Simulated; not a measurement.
According to r²SCAN (plane waves, PAW), MgSe in the wurtzite structure (P6_3mc) relaxes to a = 4.222 Å, c = 6.815 Å. Mg has 4 nearest neighbours from 2.57 Å (tetrahedral); Se has 4 nearest neighbours from 2.57 Å (tetrahedral). Its formation energy from the elements is -1.47 eV/atom, with no fitted shifts.

It is gapped at this level: 3.35 eV (direct). The valence maximum lies at Γ and the conduction minimum at Γ. HSE06 on the same cell gives 3.64 eV. Gap from r²SCAN with spin–orbit coupling: 3.25 eV. Electrons at the band edge weigh 0.21, 0.22, 0.22 mₑ (principal values). The hole mass is 0.21, 3.3, 3.3 mₑ (principal values).

The bulk modulus is 49.5 GPa. Bader charges are Mg +1.65, Se -1.65 e.

The workflow started from a Materials Project entry (that database holds measured and hypothetical structures alike); the Crystallography Open Database copy checked does not list it. COD files the formula under space group No. 225, so this cell is another polymorph or a model. Its standing as an ambient phase is unchecked. The cell was relaxed with r²SCAN under the symmetry of its start; its stability against distortions is not shown here. The references are the lowest solids computed at this level, not always the standard phases. Scalar-relativistic: spin–orbit coupling is off unless named, which matters more the heavier the elements.

Potentials: the later of the program's two PAW sets.
